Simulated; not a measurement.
Mo (bcc (W type)), relaxed and computed with several functionals (plane waves, PAW).

```tsv
functional	a (Å)	B₀ by P(V) fit (GPa)
PBEsol	3.129	281
PBE	3.160	260
r²SCAN	3.151	272
```

All cells were relaxed under the symmetry of their starts (and spin orders); stability against distortions was not tested throughout. Rows with no word on spin ran without spin polarisation. Scalar-relativistic: spin–orbit coupling is off unless named, which matters more the heavier the elements.

Potentials: the earlier of the program's two PAW sets. The files were generated under PBE; for other functionals the program regenerates the frozen cores, and for LDA and PBEsol the local potential too.

The program is a plane-wave DFT code.
